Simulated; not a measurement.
NbO3:
```
NbO3
1.0
    3.92375     0.00000     0.00000
    0.00000     3.92375     0.00000
    0.00000     0.00000     3.92375
Nb O
1 3
Cartesian
  0.00000   0.00000   0.00000
  0.00000   1.96187   0.00000
  1.96187   0.00000   0.00000
  0.00000   0.00000   1.96187
```
The run is spin-polarised; directions of the spins, atom by atom: ↑ ↓ ↓ ↓ (small on Nb).

Relaxed with PBEsol. Special points in fractions of this cell's reciprocal vectors: Γ (0.000, 0.000, 0.000); X (0.000, 0.500, 0.000); M (0.500, 0.500, 0.000); R (0.500, 0.500, 0.500).

Q: List the band energies nearest the Fermi level at these points for PBEsol (plane waves, PAW).

A: In eV from the Fermi level; about four levels below and three above (degenerate sets whole), none deeper than 8.9 eV; points with the same levels are listed once.

```csv
k,below,above
Γ ↑,-0.34 -0.34 -0.34 -0.20 -0.20 -0.20,2.33 2.33 2.33
X ↑,-1.37 -1.37 -0.60 -0.23 -0.23,2.38 5.06 5.06
M ↑,-2.08 -2.08 -0.98 -0.98 -0.96,0.72 5.09 5.09
R ↑,-4.02 -3.84 -3.84 -3.84,0.73 0.73 0.73
Γ ↓,-0.96 -0.96 -0.96 -0.62 -0.62 -0.62,2.42 2.42 2.42
X ↓,-1.74 -1.74 -1.20 -0.70 -0.70,2.48 4.91 4.91
M ↓,-2.48 -2.48 -1.55 -1.55 -1.21,0.03 4.94 4.94
R ↓,-4.21 -4.20 -4.20 -4.20,0.04 0.04 0.04
```

Space group Pm-3m (ReO3 type). The start of the workflow was typed in or built on a structure type; neither database checked (COD, Materials Project) lists it. Its standing as an ambient phase is unchecked. The cell was relaxed with PBEsol under the symmetry of its start; its stability against distortions is not shown here. Spin order of the final state: parallel moments on the three oxygen atoms, with a small opposite one on Nb; the only order run, not a proven ground state. No antiferromagnetic order was tried. The moment, and with it the spin splitting of the levels, is not shown to be converged: it is 0.88 μB per cell here on 11×11×11 k-points, but 0.09 μB in a run on 9×9×9 at nearly the same lattice constant. No Hubbard U is applied. Scalar-relativistic: spin–orbit coupling is off unless named, which matters more the heavier the elements.

Potentials: the later of the program's two PAW sets.
